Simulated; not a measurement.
A run. Input:

Input:
```yaml
crystal:
  lattice:
    - [-3.3177116489, 4.6932119728, 3.3288373759]
    - [3.3177116489, -4.6932119728, 3.3288373759]
    - [3.3177116489, 4.6932119728, -3.3288373759]
  atoms:
    - { symbol: Ca, position: [0.7149587939, 0.4649587939, 0.25] }
    - { symbol: Ca, position: [0.2850412061, 0.5350412061, 0.75] }
    - { symbol: Ca, position: [0.7673703682, 0.0, 0.2673703682] }
    - { symbol: Ca, position: [0.2326296318, 0.0, 0.7326296318] }
    - { symbol: Ca, position: [0.2326296318, 0.5, 0.2326296318] }
    - { symbol: Ca, position: [0.7673703682, 0.5, 0.7673703682] }
    - { symbol: Si, position: [0.751086912, 0.001086912, 0.75] }
    - { symbol: Si, position: [0.248913088, 0.998913088, 0.25] }
    - { symbol: O, position: [0.0, 0.5, 0.5] }
    - { symbol: O, position: [0.5, 0.5, 0.0] }
kpoints:
  mp_grid: { grid: [6, 6, 6] }
hamiltonian:
  xc: r2scan
  pseudopotentials: { kind: paw }
scf:
  occupations: { method: gaussian, width: 0.01 }
relax:
  f_tol: 0.002
  max_steps: 60
  cell: { stress_tol: 0.008 }
output: { eigenvalues: true }
```

Output (shortened):

```
Pseudopotential: Ca, paw, valence charge 10
Pseudopotential: Si, paw, valence charge 4
Pseudopotential: O, paw, valence charge 6
Functional definition: r2SCAN
Crystal: 10 atoms, lattice volume = 207.330 Å³
Basis set: ecut = 500 eV, 5209 PW (Γ), exchange–correlation on 200×200×200 points (64 copies of the dense FFT grid, shifted against one another)
Bands: 50, of which v1, the nominal top of the filled ones, is band 40 counted from 1 (39 counted from 0)
Symmetry: 8 space group operations
Space group: Imma (ITA 74), of the structure as read, at distance tolerance 5.9e-5 Å
k-points: 46 of 216
SCF 1 converged in 8 iterations: F = -13356.541346 eV  dr2 = 1.31e-8
relax step   1: F+E_penalty+E_count = -13356.54134569 eV  Δ(F+E_penalty+E_count) = +0.000e0 eV  max|allowed force component| = 1.851e-2 eV/Å  Δτ_max = 0.0000 Å  P = +0.010 GPa  Ω = 207.330 Å³  (8 SCF iters, dr2 threshold 1.00e-7 eV, accepted)
Crystal: 10 atoms, lattice volume = 207.374 Å³
SCF 2 converged in 7 iterations: F = -13356.538356 eV  dr2 = 1.40e-8
relax step   2: F+E_penalty+E_count = -13356.53835646 eV  Δ(F+E_penalty+E_count) = +2.989e-3 eV  max|allowed force component| = 9.471e-2 eV/Å  Δτ_max = 0.0151 Å  P = -0.002 GPa  Ω = 207.374 Å³  energy of the carried Pulay correction = -7.463e-6 eV  (7 SCF …
Crystal: 10 atoms, lattice volume = 207.366 Å³
SCF 3 converged in 10 iterations: F = -13356.541491 eV  dr2 = 5.54e-13
relax step   3: F+E_penalty+E_count = -13356.54149101 eV  Δ(F+E_penalty+E_count) = -1.453e-4 eV  max|allowed force component| = 1.625e-3 eV/Å  Δτ_max = 0.0027 Å  P = -0.001 GPa  Ω = 207.366 Å³  energy of the carried Pulay correction = -5.991e-6 eV  (10 SCF iters, accepted)
Crystal: 10 atoms, lattice volume = 207.362 Å³
SCF 4 converged in 7 iterations: F = -13356.541493 eV  dr2 = 1.90e-13
relax step   4: F+E_penalty+E_count = -13356.54149303 eV  Δ(F+E_penalty+E_count) = -2.018e-6 eV  max|allowed force component| = 1.658e-3 eV/Å  Δτ_max = 0.0002 Å  P = +0.001 GPa  Ω = 207.362 Å³  energy of the carried Pulay correction = -5.366e-6 eV  (7 SCF iters, accepted)
Crystal: 10 atoms, lattice volume = 207.379 Å³
SCF 5 converged in 8 iterations: F = -13356.541501 eV  dr2 = 1.85e-12
relax step   5: F+E_penalty+E_count = -13356.54150109 eV  Δ(F+E_penalty+E_count) = -8.062e-6 eV  max|allowed force component| = 7.078e-4 eV/Å  Δτ_max = 0.0036 Å  P = -0.001 GPa  Ω = 207.379 Å³  energy of the carried Pulay correction = -8.195e-6 eV  (8 SCF iters, accepted)
Crystal: 10 atoms, lattice volume = 207.379 Å³
SCF 6 converged in 6 iterations: F = -13356.541509 eV  dr2 = 3.71e-13
relax step   6: F+E_penalty+E_count = -13356.54150936 eV  Δ(F+E_penalty+E_count) = -8.272e-6 eV  max|allowed force component| = 7.079e-4 eV/Å  Δτ_max = 0.0000 Å  P = -0.001 GPa  Ω = 207.379 Å³  stress off target by 3.63e-3 GPa  SCF on the basis re-selected at …
SCF converged after 6 iterations
Stability not checked: this state was not tested for a lower state beside it, because too few of the mixer's solves of this state at the end of the SCF gave a …
Free energy (F): -13356.541509 eV
Harris-Foulkes:  -13356.541509 eV  (|F-HF|=1.82e-12)
Internal energy: -13356.541509 eV  (E = F + TS)
E sigma→0 (E₀):  -13356.541509 eV
Fermi energy:    8.625520 eV
--- Per-component energies (eV) ---
  E_band       = -851.178709
  E_kinetic    = 2106.902613
  E_local      = -5497.427508  (includes V_loc(G=0)·N_el)
  E_nonlocal   = 522.718047
  E_hartree    = 1927.113543
  E_xc         = -1073.939615
  E_vxc        = -1478.313506  (∫ρ·V_xc dr)
  E_paw        = -6541.473894  (= ΣΔE_a)
  E_vpaw       = -446.129852  (= ΣTr[D̂ρ^β])
  E_aug_tail   = 0.002029  (compensation charges beyond the density's cutoff)
  E_vtau       = 86.842399  (kinetic-family band-sum trace: ∫τ·v_τ [+ j·A + Jᵃ·Aᵃ] dr)
  E_ewald      = -4798.895986
  E_core_change = -1.540739  (= ΣΔE_core)
  E_smearing   =  0.000000  (= −TS)
  E_closure    = 0.000000  (closes the sum)
  Σ components = -13356.541509   (vs F -13356.541509, Δ=0.00e0)
--- Forces (eV/Å), atoms counted from 1 ---
  atom   1  Ca     0.00000000     0.00000000    -0.00022129
  atom   2  Ca     0.00000000     0.00000000     0.00022129
  atom   3  Ca     0.00000000    -0.00019543     0.00000000
  atom   4  Ca     0.00000000     0.00019543     0.00000000
  atom   5  Ca     0.00000000     0.00019543     0.00000000
  atom   6  Ca     0.00000000    -0.00019543     0.00000000
  atom   7  Si     0.00000000     0.00000000     0.00070788
  atom   8  Si     0.00000000     0.00000000    -0.00070788
  atom   9  O      0.00000000     0.00000000     0.00000000
  atom  10  O      0.00000000     0.00000000     0.00000000
  max |Σ_I F_I| component: 6.94e-18 eV/Å
--- Stress (GPa, compression-positive) ---
       -0.003629       0.000000       0.000000
        0.000000       0.001763       0.000000
        0.000000       0.000000      -0.001697
  P = ⅓ Tr σ = -0.0012 GPa (-0.012 kbar)
--- Band table (eV; the first three rows and the last of 46) ---
  k-point 0: bands = ["-34.4286", "-34.3569", "-34.3536", "-34.3446", "-34.3203", "-34.3134", "-15.6811", "-14.8156", "-14.8002", "-14.7944", "-14.7367", "-14.7354", "-14.7311", "-14.4997", "-14.4957", "-14.4844", "-14.3696", "-14.3563", "-14.3544", …
  k-point 1: bands = ["-34.4235", "-34.3574", "-34.3545", "-34.3438", "-34.3228", "-34.3157", "-15.6242", "-14.8400", "-14.7882", "-14.7748", "-14.7246", "-14.7187", "-14.7183", "-14.5084", "-14.4954", "-14.4890", "-14.4301", "-14.3762", "-14.3733", …
  k-point 2: bands = ["-34.4094", "-34.3708", "-34.3478", "-34.3386", "-34.3295", "-34.3219", "-15.4630", "-14.9911", "-14.7170", "-14.7169", "-14.6942", "-14.6819", "-14.6727", "-14.5556", "-14.5386", "-14.5234", "-14.4643", "-14.4526", "-14.4417", …
  k-point 45: bands = ["-34.3945", "-34.3577", "-34.3543", "-34.3463", "-34.3460", "-34.3197", "-15.3336", "-14.8971", "-14.7428", "-14.7355", "-14.7097", "-14.6060", "-14.5757", "-14.5477", "-14.5443", "-14.5320", "-14.5280", "-14.5271", "-14.5255", …
--- Relaxed structure (5 steps of the walk, 4 accepted, 1 SCFs on fresh bases) ---
  F+E_penalty+E_count = -13356.54150936 eV   max|allowed force component| = 7.079e-4 eV/Å   (the final SCF, on the basis selected at the relaxed cell)
  cell:  # Å, volume = 207.3788 Å³
    - [-3.3180416182080723, 4.693521852189764, 3.329075671446896]
    - [3.3180416182080723, -4.693521852189764, 3.329075671446896]
    - [3.3180416182080723, 4.693521852189764, -3.329075671446896]
  atoms:
    - { symbol: Ca, position: [0.7147542598960912, 0.46475425989609126, 0.25] }
    - { symbol: Ca, position: [0.2852457401039087, 0.5352457401039088, 0.7500000000000001] }
    - { symbol: Ca, position: [0.767901135080661, 0.0, 0.26790113508066105] }
    - { symbol: Ca, position: [0.2320988649193389, -2.7755575615628914e-17, 0.7320988649193388] }
    - { symbol: Ca, position: [0.2320988649193389, 0.5, 0.2320988649193389] }
    - { symbol: Ca, position: [0.767901135080661, 0.5, 0.767901135080661] }
    - { symbol: Si, position: [0.7506882950521285, 0.0006882950521286436, 0.7499999999999999] }
    - { symbol: Si, position: [0.2493117049478715, 0.9993117049478715, 0.25] }
    - { symbol: O, position: [0.0, 0.5, 0.5] }
    - { symbol: O, position: [0.5, 0.5, 0.0] }
```

Cost: around 3 core-minutes (rough) on shared cores.

The first step of the workflow began from a Materials Project structure, measured or hypothetical; the Crystallography Open Database copy checked does not list it. COD files the formula under space group No. 62. Its standing as an ambient phase is unchecked. The cell was relaxed with r²SCAN under the symmetry of its start; whether a distortion lowers the energy is not shown.

Potentials: the later of the program's two PAW sets.

The program is a plane-wave DFT code.
